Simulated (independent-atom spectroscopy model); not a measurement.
Electron backscattering and penetration of Er₂Co₇B₃

Material: Er₂Co₇B₃, density 9.372 g/cm³ (from a DFT-relaxed cell). Monte Carlo simulation with 6000 electron tracks, free-atom Dirac elastic cross sections and the Joy-Luo stopping power; no straggling, secondaries or channelling.

Beam tilt 0° from the normal.

```
beam (keV)  backscatter coefficient  mean exit energy / beam energy  depth holding 99 % of tracks (nm)  median deposition depth (nm)  radius holding 90 % of exits (nm)
        10                     0.35                            0.72                                320                           100                                170
        15                     0.36                            0.72                                630                           190                                320
        50                     0.36                            0.71                               4500                          1400                               2500
```

Run: 2.7 s of CPU time on 1 thread of Intel(R) Xeon(R) Processor @ 2.60GHz (shared host), peak memory 0.87 GiB.
